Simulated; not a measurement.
Calculated with an electronic-structure code: CaSi₆, relaxation

Input:

```yaml
crystal:
  lattice:
    - [4.93843833, 0.02042588, 0.03375861]
    - [0.02042588, 4.87168183, 0.0492727]
    - [0.03375861, 0.0492727, 4.90057857]
  atoms:
    - { symbol: Ca, position: [0.511662, 0.499219, 0.484163] }
    - { symbol: Si, position: [0.039066, 0.000424, 0.301159] }
    - { symbol: Si, position: [0.978545, 0.998759, 0.712079] }
    - { symbol: Si, position: [0.332074, 0.987251, 0.991119] }
    - { symbol: Si, position: [0.729612, 0.983167, 0.039575] }
    - { symbol: Si, position: [0.985246, 0.278928, 0.993886] }
    - { symbol: Si, position: [0.018758, 0.72215, 0.03125] }
kpoints:
  mp_grid: { grid: [4, 4, 4], shift: [0.0, 0.0, 0.5] }
magnetization:
  spin_polarized: false
scf:
  occupations: { method: fermi_dirac, width: 0.091 }
  lower_state_search: "off"
hamiltonian:
  pseudopotentials: { kind: paw }
  xc: pbe
basis:
  ecutwfc: 420
  fft_grid_basis: typed
relax:
  max_steps: 80
output:
  forces: true
  stress: true
  eigenvalues: true
  populations: true
  elf: true
  write_potential: true
  volumetric_format: npy
  dos:
    e_range: [-12, 8]
    de: 0.05
    projected: { site_lists: { Ca: [Ca], Si: [Si] } }
  bader: false
checkpoint:
  read: saved_state
```

Run with:

```bash
dft run input.yaml --threads 2 --pin off --max-ram 3584MiB --backend cpu --events-out ev --progress --plain --runs-dir out
```

Origin of the cell: a known structure type with other elements, at an estimated volume, so it need not be a known compound.

The saved state is a converged single point of the same cell.

Steps:

```tsv
step	ΔF (meV/atom)	max force component (eV/Å)	SCF iterations	step was
1	0.0	16.055	4	accepted
2	-735.9	3.481	6	accepted
3	-1198.8	3.669	5	accepted
4	-1635.8	2.601	5	accepted
5	-1930.5	1.414	5	accepted
6	-2020.4	0.449	5	accepted
7	-2047.3	0.298	5	accepted
8	-2063.3	0.317	5	accepted
9	-2080.3	0.292	5	accepted
10	-2089.5	0.368	5	accepted
11	-2112.6	0.414	5	accepted
12	-2130.7	0.335	5	accepted
13	-2149.2	0.338	5	accepted
14	-2169.9	0.430	5	accepted
15	-2193.3	0.297	5	accepted
16	-2209.3	0.215	5	accepted
17	-2231.8	0.281	5	accepted
18	-2254.3	0.294	5	accepted
19	-2264.3	0.133	5	accepted
20	-2271.1	0.170	5	accepted
21	-2272.6	0.138	5	accepted
22	-2274.0	0.029	4	accepted
23	-2274.0	0.003	4	accepted
```

The starting structure.

Space group P1 (No. 1); the run's cell has a = 4.939 Å, b = 4.872 Å, c = 4.901 Å, α = 88.84°, β = 89.21°, γ = 89.52°. Shortest distances: Si–Si 1.90 Å, Ca–Si 3.35 Å.

After:

Space group P-1 (No. 2); the run's cell has a = 4.939 Å, b = 4.872 Å, c = 4.901 Å, α = 88.84°, β = 89.21°, γ = 89.52°. Shortest distances: Si–Si 2.36 Å, Ca–Si 2.78 Å.

```xyz
7
Lattice="4.9384 0.0204 0.0338 0.0204 4.8717 0.0493 0.0338 0.0493 4.9006" Properties=species:S:1:pos:R:3 pbc="T T T"
Ca    2.5606    1.7545    2.5223
Si    0.0965    1.5810    1.2290
Si    3.7904    4.0911    3.8090
Si    1.3312    4.0895    3.7853
Si    3.8103    4.2911    1.3086
Si    5.0246    1.9278    3.8154
Si    1.3511    4.2895    1.2849
```

| Property | Result |
| --- | --- |
| Free energy lowered by | 2274.0 meV/atom |
| Final pressure | 7.61 GPa |
| Relaxation steps listed | 23 |
| Gap on the mesh | none (metal) |

Caveats: the SCF threshold is looser than advised for a stress; the given cell is far from equilibrium, with atoms too close or a volume far off; the k mesh is coarse if the cell is a metal.

It ran for 82 s of wall time on 2 CPU thread(s) of a shared host, from a saved density.
